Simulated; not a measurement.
A starting guess for Nb$_{3}$Sn:

```
CELL_PARAMETERS angstrom
      5.27300     0.00000     0.00000
      0.00000     5.27300     0.00000
      0.00000     0.00000     5.27300
ATOMIC_POSITIONS crystal
  Sn 0.00000 0.00000 0.00000
  Sn 0.50000 0.50000 0.50000
  Nb 0.25000 0.00000 0.50000
  Nb 0.50000 0.75000 0.00000
  Nb 0.75000 0.00000 0.50000
  Nb 0.50000 0.25000 0.00000
  Nb 0.00000 0.50000 0.75000
  Nb 0.00000 0.50000 0.25000
```

**Question.** What pressure does plane-wave PAW LDA find here?

**Answer.** -5.3 GPa.

**Question.** Cell and atoms are relaxed under the start's symmetry. What changes?

**Answer.** The volume shrinks by 3.0 % and the energy changes by -9 meV/atom; space group Pm-3n. Structure at the end of this first relaxation, on a coarse k-mesh:
```
CELL_PARAMETERS angstrom
      5.22020     0.00000     0.00000
      0.00000     5.22020     0.00000
      0.00000     0.00000     5.22020
ATOMIC_POSITIONS crystal
  Sn 0.00000 0.00000 0.00000
  Sn 0.50000 0.50000 0.50000
  Nb 0.25000 0.00000 0.50000
  Nb 0.50000 0.75000 0.00000
  Nb 0.75000 0.00000 0.50000
  Nb 0.50000 0.25000 0.00000
  Nb 0.00000 0.50000 0.75000
  Nb 0.00000 0.50000 0.25000
```

The cell was relaxed with LDA under the symmetry of its start. The run is not spin-polarised. Spin–orbit coupling is left out wherever it is not named.

Potentials: the later of the program's two PAW sets.
